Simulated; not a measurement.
# Relaxation of RaPdSi₃ (space group I4mm, from a cell of BaSi3Pd), step by step

Method: PBE, scalar-relativistic; no spin polarisation; PAW, 600 eV, 6×6×6 k-mesh, Gaussian smearing of 0.05 eV; PAW files: the program's generated set soft_2.

The cell came from substitution into a structure type; whether the compound takes it is for experiment to say.

```yaml
crystal:
  lattice:
    - [-2.451052898, 2.451052898, 5.6648300978]
    - [2.451052898, -2.451052898, 5.6648300978]
    - [2.451052898, 2.451052898, -5.6648300978]
  atoms:
    - { symbol: Ra, position: [0.615473, 0.615473, 0.0] }
    - { symbol: Pd, position: [0.26226859, 0.26226859, 0.0] }
    - { symbol: Si, position: [0.00061149, 0.00061149, 0.0] }
    - { symbol: Si, position: [0.36917345, 0.86917345, 0.5] }
    - { symbol: Si, position: [0.86917345, 0.36917345, 0.5] }
basis:
  ecutwfc: 600
  ecutrho_ratio: 5
kpoints:
  mp_grid: { grid: [6, 6, 6] }
hamiltonian:
  xc: pbe
scf:
  occupations: { method: gaussian, width: 0.05 }
output:
  forces: true
  stress: true
  eigenvalues: true
relax:
  f_tol: 0.04
  max_steps: 40
  cell: { stress_tol: 0.4, fix: [volume] }
```

Launched as:
```sh
dft run input.yaml --threads 8 --pin off --max-ram 12288MiB --backend cpu --events-out ev --progress --plain --runs-dir out
```

Positions (Å) and forces (eV/Å) at the first step:

```xyz
5
Lattice="-2.451 2.451 5.665 2.451 -2.451 5.665 2.451 2.451 -5.665" Properties=species:S:1:pos:R:3:forces:R:3 pbc="T T T"
Ra    0.000    0.000    6.973    0.000    0.000    0.037
Pd    0.000    0.000    2.971    0.000    0.000    0.860
Si    0.000    0.000    0.007    0.000    0.000   -0.529
Si    2.451    0.000    4.183    0.000    0.000   -0.184
Si    0.000    2.451    4.183    0.000    0.000   -0.184
```

Task: Where does the relaxation end?

Result: After 9 further evaluations the energy is 142.9 meV/atom lower and the largest force component 0.007 eV/Å; space group I4mm. The volume was held, and the pressure there is -5.9 GPa, so this isn't the equilibrium cell.
```xyz
5
Lattice="-2.305 2.305 6.403 2.305 -2.305 6.403 2.305 2.305 -6.403" Properties=species:S:1:pos:R:3 pbc="T T T"
Ra    0.000    0.000    7.881
Pd    0.000    0.000    3.865
Si    0.000    0.000   -0.460
Si    2.305    0.000    4.709
Si    0.000    2.305    4.709
```

The course:

```
step  E − E(end) (meV/atom)  largest force component (eV/Å)  P (GPa)  a (Å)  b (Å)  c (Å)  accepted
   1                 142.92                           0.860   -11.06  6.641  6.641  6.641       yes
   2                 102.32                           0.743   -10.39  6.673  6.673  6.673       yes
   3                  55.35                           0.592    -8.93  6.731  6.731  6.731       yes
   4                  21.54                           0.255    -6.67  6.833  6.833  6.833       yes
   5                  13.66                           0.249    -5.94  6.904  6.904  6.904       yes
   6                   3.17                           0.065    -6.19  7.033  7.033  7.033       yes
   7                   0.29                           0.108    -6.08  7.172  7.172  7.172       yes
   8                   0.09                           0.054    -5.78  7.187  7.187  7.187       yes
   9                   0.01                           0.007    -5.86  7.186  7.186  7.186       yes
  10                   0.00                           0.007    -5.86  7.186  7.186  7.186       yes
```

Late in the path the plane-wave basis is renewed for the changed cell, which shifts energy and pressure at the same geometry (Pulay error), so rows before the renewal hold an offset.

Step 9 in full:

```xyz
5
Lattice="-2.305 2.305 6.403 2.305 -2.305 6.403 2.305 2.305 -6.403" Properties=species:S:1:pos:R:3:forces:R:3 pbc="T T T"
Ra    0.000    0.000    7.881    0.000    0.000    0.007
Pd    0.000    0.000    3.865    0.000    0.000   -0.003
Si    0.000    0.000   -0.460    0.000    0.000    0.004
Si    2.305    0.000    4.709    0.000    0.000   -0.004
Si    0.000    2.305    4.709    0.000    0.000   -0.004
```

Cost: 66 s on 8 threads of Arm Neoverse N1 (shared host), peak memory 1.1 GiB.

Spin–orbit coupling, which matters for such heavy elements, is left out. The k-mesh is coarse, so small energy differences aren't converged.
